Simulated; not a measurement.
PbS (rock salt)

```yaml
crystal:
  lattice:
    - [0.00000, 2.95152, 2.95152]
    - [2.95152, 0.00000, 2.95152]
    - [2.95152, 2.95152, 0.00000]
  atoms:
    - { symbol: Pb, position: [0.00000, 0.00000, 0.00000] }
    - { symbol: S, position: [0.50000, 0.50000, 0.50000] }
```

The slice is a {110} plane (indices of the conventional cell) through the point (0.500, 0.500, 0.500) (fractional), spanned by u = [100] and v = [1 -1 -1] in vectors of this cell: u (4.17 Å) and v (5.90 Å, at 90° to u). It covers one period; positions are fractions (u, v).

Calculation: PBEsol (plane waves to 420 eV, PAW, scalar-relativistic). k mesh 14×14×14. Near the nuclei the fields are pseudised (PAW); where an atom keeps semicore shells as valence, they peak there. PbS was relaxed with its symmetry unable to fall. Spin-orbit coupling is left out, though Pb is heavy. The relaxation of PbS began in Pnma and ended in this group.

Around which element is the density of the highest valence band (whole band, smooth part) largest on this plane?

S. Mean over a disc round each atom, of radius 0.45 times the shortest bond: S 0.134, Pb 0.048 e/Å³.

Sketch the valence electron density on this plane as a map.


```
|67765544455677|
|77765443445677|
|76655433345566|
|66554433344556|
|55544333334455|
|66554333334556|
|77655433345567|
|88765443445678|
|99876544456789|
|99876544456789|
|99876544456789|
|88765443445678|
|77655433345567|
|66554333334556|
|55544333334455|
|66554433344556|
|76655433345566|
|77765443445677|
|67765544455677|
|07776544456777|
```
Scale: ten equal steps from -3.00 (start of '0') to 1.01 (end of '9'), in the order '0123456789'. Values: log₁₀ of the valence density in e/Å³. The map has 14 points along u (one character each, u = 0 at the left) and 20 along v (v = 0 in the bottom row). The scale is logarithmic, as a density can span decades between atoms and voids; values under 0.001 e/Å³ are set to 0.001.
